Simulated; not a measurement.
AlN (rock salt, Fm-3m) at seven volumes, DFT-PBE with PAW potentials, scaled uniformly. One row is withheld.

```json
[
 {"V (Å³/atom)": "7.672", "P (GPa)": "28.63", "gap on the k-mesh (eV)": "5.15"},
 {"V (Å³/atom)": "7.925", "P (GPa)": "17.62", "gap on the k-mesh (eV)": "5.04"},
 {"V (Å³/atom)": "8.178", "P (GPa)": "8.14", "gap on the k-mesh (eV)": "4.73"},
 {"V (Å³/atom)": "8.431", "P (GPa)": "-0.01", "gap on the k-mesh (eV)": "4.44"},
 {"V (Å³/atom)": "8.684", "P (GPa)": "-7.02", "gap on the k-mesh (eV)": "4.16"},
 {"V (Å³/atom)": "8.937", "P (GPa)": "?", "gap on the k-mesh (eV)": "?"},
 {"V (Å³/atom)": "9.190", "P (GPa)": "-18.24", "gap on the k-mesh (eV)": "3.65"}
]
```

**Question.** Fit the shown pressures and predict the withheld one.

**Answer.** P = (3/2)B₀(x^(7/2) − x^(5/2))[1 + (3/4)(B′ − 4)(x − 1)] with x = (V₀/V)^(2/3). Least squares on the six rows gives V₀ = 8.431 Å³/atom, B₀ = 251 GPa, B′ = 4.00. At V = 8.937, x = 0.9619 and P = -13.02 GPa. The run itself gave -13.05 GPa.

**Question.** Do the same for the gap.

**Answer.** A parabola in y = ln(V/V₀) gives E_g = 4.46 + (-8.8)y + (-10)y² eV; at y = 0.0583 that is 3.92 eV. The run gave 3.90 eV. The gap's slope changes abruptly between the two smallest volumes, as when another band edge takes over. The parabola smooths over this, so its curvature isn't that of a single pair of band edges.

This is a known high-pressure phase of the composition, computed here at volumes around that of zero pressure, without temperature. The starting cell's symmetry was held in the PBE relaxation; whether a distortion lowers the energy is not shown. The relaxation started from a hypothetical tenorite-type cell and ended in rock salt, with a volume change of -32 %.

Potentials: the later of the program's two PAW sets.
